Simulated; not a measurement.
AlIr, first-principles data

AlIr:
```xyz
2
Lattice="0.0000 2.4995 2.4995 2.4995 0.0000 2.4995 2.4995 2.4995 0.0000" Properties=species:S:1:pos:R:3 pbc="T T T"
Ir     0.0000     0.0000     0.0000
Al     2.4995     2.4995     2.4995
```

Space group Fm-3m (No. 225), rock salt; conventional cell a = 4.999 Å, b = 4.999 Å, c = 4.999 Å, α = 90.00°, β = 90.00°, γ = 90.00°.

Method: plane-wave PAW PBEsol. The cell and atoms are relaxed at this level. Other levels are named where they apply.

Cell and energy:

```
Item                                                          Result
-----------------------------------------------------  -------------
Volume per atom                                             15.62 Å³
Density                                                  11.65 g/cm³
Formation energy from the elements (no fitted shifts)  0.040 eV/atom
```

Electronic structure:

```
Item                                                                        Result
------------------------------------  --------------------------------------------
Electronic character                                             metallic (no gap)
Density of states at the Fermi level  0.04 states/eV per atom (mean over ±0.08 eV)
Gap with spin–orbit coupling                    about 0.13 eV on the mesh and path
```

Mechanics:

```
Item                                                                    Value
-------------------------------------  --------------------------------------
Bulk modulus (Birch–Murnaghan fit)                                    168 GPa
Pressure derivative B′                                                    4.4
Elastic constants (relaxed ions, GPa)      C11 = 345, C12 = 78.7, C44 = -87.9
Mechanical stability                   unstable (C has a negative eigenvalue)
```

Phonons:

```
Quantity                                        Value
-----------------------------  ----------------------
Highest zone-centre frequency                278 cm⁻¹
Zone-centre stability          no imaginary mode at Γ
```

The start of the workflow was typed in or built on a structure type; neither database checked (COD, Materials Project) lists it. This rock-salt cell is hypothetical and not the stable phase: at this level it lies above the elements in energy and is unstable to shear (negative C44). The cell was relaxed with PBEsol under the symmetry of its start. No spin polarisation was allowed. As this level gives no gap, shear constants depend on the k-mesh and smearing (Fermi–Dirac, 0.1 eV here). As this level gives no gap, phonon frequencies hold no LO–TO term and depend on the k-mesh and smearing (Fermi–Dirac, 0.1 eV here). The references are the lowest solids computed at this level, not always the standard phases. Spin–orbit coupling is left out wherever it is not named.

Potentials: the earlier of the program's two PAW sets. The files were generated under PBE; for other functionals the program regenerates the frozen cores, and for LDA and PBEsol the local potential too.
